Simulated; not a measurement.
K₂O (anti-fluorite, Fm-3m) under volume change, HSE06 (plane waves, PAW), scaled uniformly.

```csv
V (Å³/atom),E − E(relaxed) (meV/atom),P (GPa),gap on the k-mesh (eV)
19.838,20.4,3.62,3.48
20.492,8.6,2.21,3.35
21.146,2.0,1.02,3.22
21.800,0.0,0.01,3.09
22.454,1.8,-0.86,2.98
23.108,6.8,-1.59,2.87
23.762,14.6,-2.21,2.77
```

What does a third-order Birch–Murnaghan fit give for V₀, B₀ and B′?

V₀ = 21.80 Å³/atom, B₀ = 31.1 GPa, B′ = 4.4.

How does the gap respond to pressure near equilibrium?

dE_g/d ln V ≈ -4.0 eV, so dE_g/dP = −(dE_g/d ln V)/B₀ ≈ 130 meV/GPa (for the gap sampled on this mesh).

The HSE06 relaxation kept the symmetry of its start.

Potentials: the later of the program's two PAW sets.
